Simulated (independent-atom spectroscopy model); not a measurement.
Simulated ion backscattering from a thin film (Rutherford cross sections with L'Ecuyer screening, mean atomic weights, no energy loss or resonances); ideal resolution, and atoms about as light as the ion give no peak. Conditions: 1.5 MeV ⁴He ions, scattering angle 165°.

Question: Which composition gives this spectrum?

| energy (keV) | relative intensity |
| --- | --- |
| 112 | 0.17 |
| 1208 | 40.7 |
| 1341 | 100.0 |

In this model the signal per atom, relative to the largest, is 0.00124 for the peak at 112, 0.306 for the peak at 1208, 1.00 for the peak at 1341.

A. Li₂Ce₂Ge₃
B. LiCeGe₂
C. Li₂Ce₃Ge₂
D. Li₄Ce₃Ge₄

Answer: D. Assignments: 112 Li, 1208 Ge, 1341 Ce. Intensity over signal per atom gives Li 0.17/0.00124 ≈ 130, Ge 40.7/0.306 ≈ 130, Ce 100.0/1.00 ≈ 100, in the ratio 4 : 4 : 3.
